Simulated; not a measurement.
Computed with an electronic-structure code, not measured. Plane-wave DFT: an element X is put into a periodic supercell of the crystal below and the atoms relax. X is one of the candidates, and is told by the neutral defect's formation energy over the elements (uncorrected), its moments where the run had spin, and its relaxed neighbours, eight at most.

```
cell
1.0
     4.3468    0.0000    0.0000
    -2.1734    3.7644    0.0000
     0.0000    0.0000   11.7236
I La P
2 2 1
Direct
  0.6667 0.3333 0.6810
  0.3333 0.6667 0.3190
  0.3333 0.6667 0.8629
  0.6667 0.3333 0.1371
  0.0000 0.0000 0.0000
```

host atoms in supercell: 20
functional: PBE
wave cutoff: 420 eV
k mesh: 3, 3, 2
k shift: 0, 0, 0.5 mesh steps
gaussian smearing: 0.05 eV
start displacement: 0.05 angstrom
electrons started on: no chosen atoms
candidate elements: F, Al, Cl, Mn, In, Pb
found formation energy: -0.988 eV
found largest move from host sites: 0.117 angstrom

```json
{"supercell vector": "A", "supercell times a (host cell vectors)": "-2", "supercell times b (host cell vectors)": "-2", "supercell times c (host cell vectors)": "0"}
{"supercell vector": "B", "supercell times a (host cell vectors)": "0", "supercell times b (host cell vectors)": "2", "supercell times c (host cell vectors)": "0"}
{"supercell vector": "C", "supercell times a (host cell vectors)": "0", "supercell times b (host cell vectors)": "0", "supercell times c (host cell vectors)": "-1"}
```

```
change element  change kind  change place a (host cell vectors)  change place b (host cell vectors)  change place c (host cell vectors)
             X         on P                                   0                                   0                                   0
```

| found neighbour element | found neighbour distance (angstrom) |
| --- | --- |
| La | 2.958 |
| La | 2.961 |
| La | 2.962 |
| La | 3.004 |
| La | 3.009 |
| La | 3.009 |

Problem. Which element is X?

Solution. F.

Caveats: one random start near the defect, so other minima are possible; the supercell is small.

Wall-clock times: PBE single point (20 atoms), 7.1 s; PBE cell relaxation (5 atoms), 32 s; PBE relaxation (20 atoms), 2 min. They ran on 8 threads of Arm Neoverse V2. Launch command: `dft run input.yaml --threads 8 --pin off --max-ram 14336MiB --backend cpu --events-out ev --progress --plain --runs-dir out`. This isn't a like-for-like benchmark. The machines were shared, and the program was a development build.
